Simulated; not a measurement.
# YNb₆Sn₆: ¹¹⁹Sn Mössbauer parameters

Cell: a measured structure from the Crystallography Open Database (COD), ions relaxed with PBE at fixed cell.

```xyz
13
Lattice="5.7498 0.0000 0.0000 -2.8749 4.9795 0.0000 0.0000 0.0000 9.5003" Properties=species:S:1:pos:R:3 pbc="T T T"
Y     0.0000    0.0000    4.7501
Nb    2.8749    0.0000    2.3827
Nb    1.4374    2.4897    2.3827
Nb   -1.4374    2.4897    2.3827
Nb   -1.4374    2.4897    7.1176
Nb    1.4374    2.4897    7.1176
Nb    2.8749    0.0000    7.1176
Sn    0.0000    0.0000    1.6122
Sn    0.0000    0.0000    7.8881
Sn    2.8749    1.6598    0.0000
Sn    0.0000    3.3196    0.0000
Sn    2.8749    1.6598    4.7501
Sn    0.0000    3.3196    4.7501
```

Atoms are numbered from 1 in the order listed; like atoms form one site, named after its first atom.

The numbers come from a DFT calculation (r2SCAN, plane waves and PAW, scalar-relativistic, 500 eV cutoff, Γ-centred 7×7×4 k-points, Fermi–Dirac smearing 0.05 eV).

Isomer shifts (against SnO₂) follow from the electron density at the nucleus, δ = α(ρ − ρ₀), with α = 0.093 mm s⁻¹ a₀³ and ρ₀ = 183072.84 a₀⁻³ from a line fitted to 8 measured compounds at this level of theory (rms miss 0.14 mm/s). ΔE_Q = ½eQV_zz(1 + η²/3)^½ with Q = -0.132 b for the 23.9 keV state.

Task: Where do the absorption lines lie?

Result: Sn8 (2 atoms a cell): δ = 1.72, |ΔE_Q| = 1.34 mm/s, a doublet at 1.05 and 2.39 mm/s; Sn10 (2 atoms a cell): δ = 1.90, |ΔE_Q| = 2.19 mm/s, a doublet at 0.81 and 3.00 mm/s; Sn12 (2 atoms a cell): δ = 1.70, |ΔE_Q| = 1.74 mm/s, a doublet at 0.83 and 2.57 mm/s. Sites whose lines lie closer than the usual line width (about 0.8 mm/s) merge into common lines in a spectrum.

The run finds no gap above 0.1 eV (a metal, or nearly one), so the gradients can move by 10 % or more with the k-mesh. Without spin–orbit coupling (the program notes it for Nb, Sn and Y) the gradients can shift by some per cent, and by up to a factor of two, as the program warns. With these PAW files V_zz is typically within 2 to 3 % of all-electron values, but misses above 10 % occur on Sn.

Run time: the run behind this (13 atoms in its input) took 2.5 min on one thread of Arm Neoverse V1, with a peak memory of 1.4 GiB. The command was `dft run input.yaml --threads 1 --pin off --max-ram 3072MiB --backend cpu --events-out ev --progress --plain --runs-dir out`. The host was shared, and the program was a development build.
